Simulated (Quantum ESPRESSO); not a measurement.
# Electric field gradients in SiO₂

```yaml
crystal:
  lattice:
    - [5.04071, 0.00000, 0.00000]
    - [0.00000, 6.98077, 0.00000]
    - [0.00000, 0.00000, 5.02315]
  atoms:
    - { symbol: Si, position: [0.04555, 0.62483, 0.99961] }
    - { symbol: Si, position: [0.95445, 0.37517, 0.49961] }
    - { symbol: Si, position: [0.45445, 0.12483, 0.49961] }
    - { symbol: Si, position: [0.54555, 0.87517, 0.99961] }
    - { symbol: O, position: [0.65637, 0.30044, 0.44784] }
    - { symbol: O, position: [0.34363, 0.69956, 0.94784] }
    - { symbol: O, position: [0.84363, 0.80044, 0.94784] }
    - { symbol: O, position: [0.15637, 0.19956, 0.44784] }
    - { symbol: O, position: [0.51570, 0.94825, 0.30256] }
    - { symbol: O, position: [0.48430, 0.05175, 0.80256] }
    - { symbol: O, position: [0.98430, 0.44825, 0.80256] }
    - { symbol: O, position: [0.01570, 0.55175, 0.30256] }
```
The cell comes from the Materials Project (a computed structure). It is SiO2 in Pna2₁; whether this form has been observed was not checked. Stability against distortions was not tested. Forces on the atoms reach 0.12 eV/Å at this level.

Convention: |Vzz| is the largest principal value, η_Q = (Vxx − Vyy)/Vzz, |C_Q| = |eQVzz/h|. Cores are frozen. Against all-electron runs on small test molecules, this scheme's |Vzz| missed by −6 % on Si, −2 to +6 % on O.

Quadrupole moments taken as inputs (sizes, barn, from the tables of PySCF and pymatgen): ¹⁷O 0.0256.

Problem. What do the calculations give at each independent site (field gradients by PBE PAW (JTH datasets; density from pw.x of a modified build of Quantum ESPRESSO, gradients reconstructed from it by a script), 22.5 Ha, k-mesh 5×4×5 through Γ)?

Solution. 
```json
[
 {"site": "Si (atoms 1, 2, 3, 4)", "site symmetry": "1", "Vzz (a.u.)": "-0.031", "η_Q": "0.12", "∣C_Q∣ (MHz)": "–"},
 {"site": "O1 (atoms 5, 6, 7, 8)", "site symmetry": "1", "Vzz (a.u.)": "0.919", "η_Q": "0.20", "∣C_Q∣ (MHz)": "5.53 (¹⁷O)"},
 {"site": "O2 (atoms 9, 10, 11, 12)", "site symmetry": "1", "Vzz (a.u.)": "0.936", "η_Q": "0.15", "∣C_Q∣ (MHz)": "5.63 (¹⁷O)"}
]
```
